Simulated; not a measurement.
A starting guess for CsPbCl$_{3}$:

```xyz
5
Lattice="5.5004 0.0000 0.0000 0.0000 5.5004 0.0000 0.0000 0.0000 5.5004" Properties=species:S:1:pos:R:3 pbc="T T T"
Cs     0.0000     0.0000     0.0000
Pb     2.7502     2.7502     2.7502
Cl     0.0000     2.7502     2.7502
Cl     2.7502     2.7502     0.0000
Cl     2.7502     0.0000     2.7502
```

### Question
What pressure does plane-wave PAW PBE find here?

### Answer
3.6 GPa.

### Question
Cell and atoms are relaxed under the start's symmetry. What changes?

### Answer
The volume grows by 13.2 % and the energy changes by -44 meV/atom; space group Pm-3m. Structure at the end of this first relaxation, on a coarse k-mesh:
```xyz
5
Lattice="5.7323 0.0000 0.0000 0.0000 5.7323 0.0000 0.0000 0.0000 5.7323" Properties=species:S:1:pos:R:3 pbc="T T T"
Cs     0.0000     0.0000     0.0000
Pb     2.8662     2.8662     2.8662
Cl     0.0000     2.8662     2.8662
Cl     2.8662     2.8662     0.0000
Cl     2.8662     0.0000     2.8662
```

This is a known high-temperature phase of the composition, computed here at zero pressure and temperature. The PBE relaxation kept the symmetry of its start; whether a distortion lowers the energy is not shown. Spin–orbit coupling is left out wherever it is not named.

Potentials: the later of the program's two PAW sets.
